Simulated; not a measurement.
YSi$_{2}$:
```cif
data_Si2Y
_chemical_formula_sum 'Y1 Si2'
_space_group_name_H-M_alt 'P 1'
_space_group_IT_number 1
_cell_length_a 4.10158
_cell_length_b 4.10158
_cell_length_c 3.95904
_cell_angle_alpha 90.000
_cell_angle_beta 90.000
_cell_angle_gamma 120.000
loop_
_space_group_symop_operation_xyz
  'x, y, z'
loop_
_atom_site_label
_atom_site_type_symbol
_atom_site_fract_x
_atom_site_fract_y
_atom_site_fract_z
_atom_site_occupancy
Y1 Y 0.00000 0.00000 0.00000 1
Si1 Si 0.33333 0.66667 0.50000 1
Si2 Si 0.66667 0.33333 0.50000 1
```

Relaxed with PBE.

Which orbitals make up the states near the Fermi level in DFT-PBE with PAW potentials?

Within 0.5 eV of the Fermi level: Si 3p 38 %, Y 4d 34 %, Si 3s 19 %, outside the projected shells 7 %. Projections are on Löwdin-orthogonalised atomic valence shells; empty p or d shells of many metals are not among them.

Tabulate the density of states.

States/eV per cell of 3 atoms, in 0.25 eV bins, energy from the Fermi level.

```
E (eV)  total  Y 4d  Si 3p  Si 3s
------  -----  ----  -----  -----
-7.85    0.81  0.09   0.34   0.35
-7.60    0.72  0.08   0.32   0.31
-7.35    0.57  0.07   0.25   0.24
-7.10    0.50  0.06   0.22   0.20
-6.85    0.44  0.05   0.20   0.17
-6.60    0.39  0.05   0.19   0.15
-6.35    0.35  0.04   0.17   0.13
-6.10    0.33  0.04   0.17   0.12
-5.85    0.46  0.05   0.28   0.10
-5.60    0.64  0.07   0.42   0.10
-5.35    0.75  0.08   0.53   0.08
-5.10    0.90  0.09   0.67   0.08
-4.85    1.40  0.13   1.09   0.08
-4.60    1.79  0.21   1.39   0.08
-4.35    1.58  0.22   1.23   0.07
-4.10    1.57  0.18   1.27   0.05
-3.85    1.50  0.18   1.21   0.03
-3.60    1.41  0.19   1.12   0.02
-3.35    1.32  0.20   1.04   0.01
-3.10    1.21  0.20   0.93   0.01
-2.85    1.28  0.30   0.91   0.01
-2.60    1.40  0.42   0.91   0.01
-2.35    2.01  0.71   1.20   0.03
-2.10    1.44  0.64   0.71   0.05
-1.85    1.10  0.55   0.47   0.05
-1.60    0.99  0.51   0.39   0.05
-1.35    1.01  0.55   0.36   0.05
-1.10    1.05  0.57   0.35   0.08
-0.85    1.14  0.51   0.39   0.18
-0.60    0.76  0.20   0.28   0.19
-0.35    1.36  0.37   0.51   0.34
-0.10    1.95  0.67   0.75   0.35
0.15     1.71  0.62   0.67   0.27
0.40     1.29  0.48   0.48   0.20
0.65     1.19  0.48   0.42   0.17
0.90     1.40  0.57   0.49   0.18
1.15     1.73  0.78   0.53   0.21
1.40     1.87  0.84   0.52   0.24
1.65     1.85  0.97   0.43   0.17
1.90     2.12  1.11   0.41   0.15
2.15     1.94  0.97   0.36   0.12
2.40     2.26  1.13   0.42   0.16
2.65     2.74  1.45   0.48   0.21
2.90     2.45  1.35   0.45   0.20
3.15     2.87  1.75   0.47   0.21
3.40     3.31  2.12   0.51   0.24
3.65     4.00  2.57   0.53   0.25
3.90     2.93  1.59   0.53   0.22
4.15     3.30  1.80   0.63   0.24
4.40     2.51  1.05   0.60   0.25
4.65     2.75  1.07   0.71   0.26
```

Space group P6/mmm. Its axis ratio c/a = 0.97 departs by over 6 % from that of the usual cell of this phase: another minimum, or an error of the functional. Symmetry was held in the PBE relaxation; whether a distortion lowers the energy is not shown. The run is not spin-polarised. Spin–orbit coupling is left out wherever it is not named.

Potentials: the later of the program's two PAW sets.
